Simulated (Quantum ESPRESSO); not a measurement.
# Band energies of GaAlN2 at -2 % biaxial strain

```
GaAlN2
1.0
    3.08011     0.00000     0.00000
    0.00000     3.08011     0.00000
    0.00000     0.00000     4.51830
N Al Ga
2 1 1
Direct
  0.50000   0.00000   0.74007
  0.00000   0.50000   0.25993
  0.50000   0.50000   0.50000
  0.00000   0.00000   0.00000
```

PBE (stringent potentials; Quantum ESPRESSO, PseudoDojo norm-conserving, 114 Ry, without SOC); path ΓXMΓZRAZ,XR,MA; energies in eV from the valence-band maximum.

| k (1/Å) | point | band 13 | band 14 | band 15 | band 16 | band 17 | band 18 | band 19 | band 20 |
|---|---|---|---|---|---|---|---|---|---|
| 0.00 | Γ | -2.20 | -2.20 | -0.39 | 0.00 | 0.00 | 2.93 | 3.68 | 8.16 |
| 0.34 |  | -3.36 | -1.98 | -1.45 | -0.66 | -0.04 | 4.06 | 4.67 | 8.84 |
| 0.79 |  | -4.27 | -3.82 | -2.19 | -1.20 | -0.34 | 6.24 | 6.92 | 8.52 |
| 1.02 | X | -4.62 | -3.19 | -3.14 | -0.89 | -0.57 | 7.27 | 7.28 | 8.41 |
| 1.13 |  | -4.61 | -3.17 | -3.13 | -0.99 | -0.70 | 7.11 | 7.22 | 8.41 |
| 1.59 |  | -4.54 | -2.79 | -2.77 | -2.30 | -2.28 | 4.71 | 4.90 | 7.34 |
| 2.04 | M | -4.93 | -2.48 | -2.46 | -2.46 | -2.46 | 3.22 | 3.22 | 6.23 |
| 2.35 |  | -4.59 | -2.91 | -2.87 | -2.27 | -2.22 | 3.81 | 4.21 | 6.76 |
| 2.76 |  | -3.70 | -3.33 | -3.03 | -1.47 | -1.34 | 5.28 | 6.22 | 8.16 |
| 3.07 |  | -2.94 | -2.92 | -1.54 | -0.77 | -0.55 | 4.52 | 5.14 | 9.01 |
| 3.48 | Γ | -2.20 | -2.20 | -0.39 | 0.00 | 0.00 | 2.93 | 3.68 | 8.16 |
| 3.95 |  | -2.04 | -1.78 | -1.78 | -0.58 | -0.58 | 4.53 | 4.87 | 8.45 |
| 4.18 | Z | -2.80 | -1.50 | -1.50 | -0.92 | -0.92 | 5.27 | 5.30 | 8.12 |
| 4.28 |  | -2.88 | -1.51 | -1.48 | -0.96 | -0.91 | 5.35 | 5.37 | 8.13 |
| 4.69 |  | -4.67 | -1.39 | -1.20 | -1.18 | -0.70 | 5.90 | 6.58 | 8.22 |
| 4.99 |  | -6.03 | -1.15 | -0.95 | -0.94 | -0.51 | 5.46 | 6.72 | 8.87 |
| 5.20 | R | -6.33 | -1.08 | -0.87 | -0.87 | -0.47 | 5.27 | 6.63 | 9.24 |
| 5.40 |  | -6.20 | -1.31 | -1.13 | -1.09 | -0.84 | 5.71 | 6.94 | 8.44 |
| 5.81 |  | -5.29 | -3.31 | -2.99 | -1.91 | -1.90 | 6.44 | 6.64 | 7.64 |
| 6.12 |  | -4.45 | -4.10 | -3.56 | -3.12 | -2.98 | 5.97 | 5.99 | 8.84 |
| 6.22 | A | -4.39 | -4.05 | -3.35 | -3.31 | -3.31 | 5.95 | 5.95 | 8.95 |
| 6.49 |  | -4.76 | -3.99 | -3.71 | -2.45 | -2.24 | 6.17 | 6.18 | 8.35 |
| 6.76 |  | -4.90 | -3.41 | -3.39 | -1.48 | -1.16 | 6.86 | 6.91 | 7.48 |
| 7.12 |  | -4.15 | -2.47 | -2.24 | -1.07 | -0.63 | 6.50 | 7.32 | 8.02 |
| 7.48 |  | -3.04 | -1.62 | -1.42 | -1.07 | -0.85 | 5.48 | 5.57 | 8.15 |
| 7.66 | Z | -2.80 | -1.50 | -1.50 | -0.92 | -0.92 | 5.27 | 5.30 | 8.12 |
| 7.66 | X | -4.62 | -3.19 | -3.14 | -0.89 | -0.57 | 7.27 | 7.28 | 8.41 |
| 8.06 |  | -5.85 | -1.73 | -1.67 | -0.88 | -0.51 | 6.00 | 7.05 | 8.63 |
| 8.36 | R | -6.33 | -1.08 | -0.87 | -0.87 | -0.47 | 5.27 | 6.63 | 9.24 |
| 8.36 | M | -4.93 | -2.48 | -2.46 | -2.46 | -2.46 | 3.22 | 3.22 | 6.23 |
| 8.65 |  | -4.77 | -3.02 | -2.83 | -2.83 | -2.75 | 4.13 | 4.13 | 7.11 |
| 9.05 | A | -4.39 | -4.05 | -3.35 | -3.31 | -3.31 | 5.95 | 5.95 | 8.95 |

The PBE gap is direct, 2.93 eV at Γ.

Spin-orbit splittings are left out.

Geometry strained from the cell relaxed with PBEsol, atoms relaxed again.

The structure is a Materials Project entry; no match was found in the copy of COD used, and its stability was not checked.
